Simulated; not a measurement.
Ti$_{2}$AlC:
Space group P6₃/mmc (No. 194); a = b = 3.0376 Å, c = 13.6322 Å, α = β = 90.00°, γ = 120.00°

| atom | site | symmetry | x | y | z |
|---|---|---|---|---|---|
| Ti | 4f | 3m. | 0.3333 | 0.6667 | 0.0833 |
| Al | 2d | -6m2 | 0.6667 | 0.3333 | 0.2500 |
| C | 2a | -3m. | 0.0000 | 0.0000 | 0.0000 |

Relaxed with PBEsol.

Problem. Decompose the optical modes at the zone centre into irreducible representations, and say which are infrared and Raman allowed.

Solution. Point group 6/mmm: Γ_opt = A1g + 2A2u + 2B1g + 2B2u + E1g + 2E1u + 2E2g + 2E2u. Infrared: A2u, E1u. Raman: A1g, E1g, E2g.

Problem. Assign frequencies (DFPT, PBEsol (plane waves, PAW)).

Solution. E2u 98, E2g 150, B2u 150, E1u 177, B1g 254, E2g 275, E1g 275, A2u 317, A1g 367, B1g 400, A2u 610, B2u 616, E1u 663, E2u 664 cm⁻¹.

Subscripts of B labels follow the axes of the standard setting.

Space group P6_3/mmc. The first step of the workflow began from a Materials Project structure, measured or hypothetical; the Crystallography Open Database copy checked does not list it. Its standing as an ambient phase is unchecked. Symmetry was held in the PBEsol relaxation; its stability against distortions is not shown here. No spin polarisation was allowed. As this level gives no gap, phonon frequencies hold no LO–TO term and depend on the k-mesh and smearing (Fermi–Dirac, 0.1 eV here).

Potentials: the later of the program's two PAW sets.
